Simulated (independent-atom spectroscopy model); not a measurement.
Monte Carlo simulation with 6000 electron tracks, free-atom Dirac elastic cross sections and the Joy-Luo stopping power; no straggling, secondaries or channelling. Densities come from database cells, mostly DFT-relaxed, and some compounds are hypothetical. Beam energy 2 keV, normal incidence.

Question: Order these materials by depth holding 99 % of tracks (nm), smallest first.
A. Gd₂TiZnO₆ (7.269 g/cm³)
B. InBi₂S₄Br (6.016 g/cm³)
C. CoB₃Mo₃ (8.832 g/cm³)
D. OsW₂ (19.628 g/cm³)

Answer: D (22), C (31), A (39), B (55).

Run times: 4 timed runs behind this (inputs of 8 to 30 atoms) took 0.62 to 3 s of wall time each, on one thread of Intel Xeon at 2.6 GHz (Ice Lake). The hosts were shared, so the times are rough.
